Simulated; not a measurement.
## AcO (rocksalt structure)

Method: PBEsol, scalar-relativistic; no spin polarisation; PAW, 600 eV, 10×10×10 k-mesh, Gaussian smearing of 0.05 eV. The datasets are the program's generated set soft_2.

```
Ac O
1.0
     0.00000    2.65469    2.65469
     2.65469    0.00000    2.65469
     2.65469    2.65469    0.00000
Ac O
1 1
Direct
  0.50000 0.50000 0.50000
  0.00000 0.00000 0.00000
```

This is a trial structure made by placing the elements on a prototype's sites, so it needn't be the stable form.

The cell has space group Fm-3m (read at 0.01 Å). In it the stress is -0.03, -0.03, -0.03, 0.00, 0.00, 0.00 GPa and the largest force component 0.000 eV/Å. Each change below starts from this cell, without further relaxation. Stress is in GPa, positive in compression, in the order xx, yy, zz, yz, xz, xy; energies are counted from the cell above and are free energies with the smearing's entropy, which match forces and stress in a metal.

What happens when atom 1 (Ac) is moved by 0.02 Å along x?

The energy changes by 1.0 meV per cell, and the force on it along the shift is -0.102 eV/Å (−F/u = 5.10 eV/Å²). Stress: 0.00, -0.03, -0.03, 0.00, 0.00, 0.00.
```
atom  Fx (eV/Å)     Fy     Fz
 Ac1     -0.102  0.000  0.000
  O2      0.102  0.000  0.000
```
In a harmonic crystal the energy would rise by −½F·u = ½ × 5.10 × 0.02² eV = 1.0 meV, which matches.

What stress follows from an engineering strain of -1 % in xy, atoms carried along?

-0.05, -0.05, 0.01, 0.00, 0.00, 0.43 GPa; the energy changes by 0.5 meV per cell.
The change of the stress over the strain gives a clamped-atom stiffness of about 43 GPa for this component.

These numbers lack spin–orbit coupling. The cell is a metal with an odd number of electrons, and spin polarisation wasn't tried.

Run times: 3 timed runs behind this (PBEsol single point; inputs of 2 atoms) took 3.9 to 5.5 s of wall time each, on 4 threads (processor not recorded). The program was a development build.
